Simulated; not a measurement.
An input:

Input:
```yaml
crystal:
  lattice:
    - [-1.745, 1.745, 1.745]
    - [1.745, -1.745, 1.745]
    - [1.745, 1.745, -1.745]
  atoms:
    - { symbol: Li, position: [0.0, 0.0, 0.0] }
kpoints:
  mp_grid: { grid: [13, 13, 13] }
hamiltonian:
  xc: r2scan
  dispersion: d4
  pseudopotentials: { kind: paw }
scf:
  occupations: { method: gaussian, width: 0.1 }
relax:
  f_tol: 0.02
  max_steps: 150
  cell: {}
output: { eigenvalues: true }
```

### Question
How many symmetry operations and irreducible k-points will the run report?

### Answer
48 operations, 84 of 2197 k-points.

### Question
With a cutoff of 500 eV, how many plane waves at Γ?

### Answer
555.

It took very roughly 8 core-seconds on shared server cores.

Space group Im-3m (bcc (W type)). The cell was relaxed with r²SCAN+D4 under the symmetry of its start. The pairwise dispersion correction was not fitted to metals.

Potentials: the later of the program's two PAW sets.

The program is a plane-wave DFT code.
